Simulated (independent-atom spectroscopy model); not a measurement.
Photoelectron survey of SrEuTiNbO₆

Material: SrEuTiNbO₆, density 6.095 g/cm³ (from a DFT-relaxed cell). Simulated without chemical shifts from Dirac-Slater cross sections, dipole angular factors and TPP-2M paths; analyser transmission is flat. The TPP-2M gap parameter is set to 0, which shortens the paths if the solid is an insulator. Listed are full shells bound by more than 14 eV, with kinetic energy above 150 eV and area above 1 % of the strongest (a doublet is listed only if both partners pass the cuts on binding and kinetic energy, and then whole if its stronger partner passes 1 %); Auger lines and the 2s levels of N, O and F are left out, and shallow levels are bands in real solids.

Conditions: photon energy 1486.7 eV, 45° between source and analyser.

Peaks as binding energy (eV) (assignment, relative intensity): 20.1 (Sr 4p3/2, 2.9), 21.6 (Sr 4p1/2, 1.5), 22.0 (Eu 5p, 4.3), 30.8 (Nb 4p3/2, 4.3), 32.0 (Eu 5s, 1.4), 32.6 (Ti 3p, 4.7), 32.6 (Nb 4p1/2, 2.2), 38.9 (Sr 4s, 1.5), 56.4 (Nb 4s, 2.1), 58.7 (Ti 3s, 2.5), 127.7 (Eu 4d5/2, 32.0), 133.0 (Eu 4d3/2, 22.2), 134.2 (Sr 3d5/2, 17.1), 136.0 (Sr 3d3/2, 11.7), 202.3 (Nb 3d5/2, 26.4), 205.0 (Nb 3d3/2, 18.1), 257.0 (Eu 4p3/2, 18.5), 270.0 (Sr 3p3/2, 21.7), 280.3 (Sr 3p1/2, 11.1), 284.0 (Eu 4p1/2, 8.5), 358.7 (Sr 3s, 8.3), 360.0 (Eu 4s, 6.5), 360.6 (Nb 3p3/2, 25.9), 376.1 (Nb 3p1/2, 13.2), 453.8 (Ti 2p3/2, 23.0), 460.2 (Ti 2p1/2, 11.8), 466.6 (Nb 3s, 9.2), 532.0 (O 1s, 67.7), 560.9 (Ti 2s, 12.4), 1127.5 (Eu 3d5/2, 100.0), 1158.6 (Eu 3d3/2, 66.4).
